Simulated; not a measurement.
A: KNbO$_{3}$ (tetragonal-perovskite type, space group P4mm), a = 3.9920 Å, b = 3.9920 Å, c = 4.2285 Å, α = 90.00°, β = 90.00°, γ = 90.00°
B: CdS (wurtzite), a = 4.1966 Å, b = 4.1966 Å, c = 6.8302 Å, α = 90.00°, β = 90.00°, γ = 120.00°
C: GaN (wurtzite), a = b = 3.2186 Å, c = 5.2435 Å, α = β = 90.00°, γ = 120.00°

Scan: energy against volume (even scaling of the relaxed cell, symmetry kept). One method and one kind of scan serve all of them; meshes and ranges differ. All were relaxed with their symmetry unable to fall. KNbO3 is run without spin polarisation. The PAW data are the program's earlier set. This is a high-temperature form of KNbO3.

Q: Put the candidates in order of bulk modulus at fixed cell shape (fitted), lowest first, for PBE (plane waves to 420 eV, PAW, scalar-relativistic).

A: B (53.1 GPa), A (126 GPa), C (172 GPa)

(A scan under strain: stresses follow from slopes of the energy per volume, elastic moduli from its curvatures.)
